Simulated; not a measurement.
Consider the following.

TiO$_{2}$:
```
CELL_PARAMETERS angstrom
      5.84074     0.00000     0.00000
      0.00000     3.71964     0.00000
      0.00000     0.00000     9.04329
ATOMIC_POSITIONS crystal
  Ti 0.50780 0.25000 0.86441
  Ti 0.49220 0.75000 0.13559
  Ti 0.99220 0.75000 0.36441
  Ti 0.00780 0.25000 0.63559
  O  0.46394 0.75000 0.91699
  O  0.53606 0.25000 0.08301
  O  0.03606 0.25000 0.41699
  O  0.96394 0.75000 0.58301
  O  0.77735 0.25000 0.77534
  O  0.22265 0.75000 0.22466
  O  0.72265 0.75000 0.27534
  O  0.27735 0.25000 0.72466
```

This is the r²SCAN-relaxed structure.

Question: All from DFT-r²SCAN with PAW potentials, unless another level is named. Give the Bader charges.

Answer: Ti +2.33, O -1.22 to -1.11 e.

Space group Pnma. The first step of the workflow began from a Materials Project structure, measured or hypothetical; the Crystallography Open Database files this formula in space group No. 62, but the cells were not matched. It is not the phase usual at ambient conditions (space group No. 61, 136, 141). Symmetry was held in the r²SCAN relaxation; whether a distortion lowers the energy is not shown. No spin polarisation was allowed.

Potentials: the later of the program's two PAW sets.
